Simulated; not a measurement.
With PBE in a plane-wave PAW code, TiSnS in the tetragonal phase (P4/nmm; Ti on 2c, Sn on 2a, S on 2c) relaxes to a = 3.863 Å, c = 7.794 Å. Its formation energy from the elements is -0.50 eV/atom, with no fitted shifts.

Electronic character: metallic (no gap). The magnetic state found is non-magnetic (starting moments vanished).

The start of the workflow was typed in or built on a structure type; neither database checked (COD, Materials Project) lists it. Its standing as an ambient phase is unchecked. Symmetry was held in the PBE relaxation; whether a distortion lowers the energy is not shown. The workflow began spin-polarised and lost its moments. The references are the lowest solids computed at this level, not always the standard phases. Scalar-relativistic: spin–orbit coupling is off unless named, which matters more the heavier the elements.

Potentials: the later of the program's two PAW sets.
